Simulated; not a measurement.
These are results of DFT PBE, scalar-relativistic, plane waves, PAW, and for the lanthanide a 4f-in-core norm-conserving potential, not measurements. All cells share a 690 eV cutoff and Γ-centred k meshes spaced about 0.3 Å⁻¹ or finer (0.25 for metals, 2π included). No spin polarisation.

Formation energies are uncorrected and refer to the elements' standard structures at the same level (H₂ as a molecule).

All energies are static (0 K, no zero-point motion). Kohn–Sham gaps at this level usually fall short of measured ones. With hydrogen, zero-point motion can shift formation energies by some tens of meV/atom.

The competitors are the elements and 2 reference phases of this chemical system (from databases or known types: TmH2, TmH3), relaxed at the same level; other known phases may be missing.

Question: Propose a crystal containing Tm and H that lies within 0.1 eV/atom of the hull of database phases or under it, with a gap near 3.1 eV.

Answer: TmH3, space group P6_3/m (No. 176), at -0.560 eV/atom against the elements, with a gap of 3.13 eV on its mesh. Tm has 9 H at 2.14–2.19 Å; around H lie 3 Tm at 2.14–2.19 Å, 4 H at 2.34–2.40 Å and 4 H at 2.69 Å.

```
Tm H
1.0
     5.47612    0.00000    0.00000
    -2.73806    4.74246    0.00000
     0.00000    0.00000    3.43368
Tm H
2 6
Direct
  0.33333 0.66667 0.25000
  0.66667 0.33333 0.75000
  0.41526 0.32395 0.25000
  0.09130 0.41526 0.75000
  0.67605 0.09130 0.25000
  0.58474 0.67605 0.75000
  0.90870 0.58474 0.25000
  0.32395 0.90870 0.75000
```

The lowest competing phase:

| phase | space group | source | share of atoms | ΔE_f (eV/atom) |
| --- | --- | --- | --- | --- |
| TmH3 | P-3c1 (No. 165) | Materials Project | 1.0000 | -0.602 |

The candidate lies 42 meV/atom above it (43 meV/atom from unrounded values). The candidate matches no cell in the subsets of the Crystallography Open Database and the Materials Project at hand. That margin is within the range where metastable phases are often made. Phonons aren't part of this comparison. Other answers may fit too; this one was computed.

The lanthanide is trivalent by construction, without f bands, f moments or other valences. The reference runs of the other elements, and any phases without the lanthanide, used 420 eV, which shifts energies against them by under 10 meV/atom. The lanthanide's reference is the lowest of its hcp, dhcp and fcc cells.
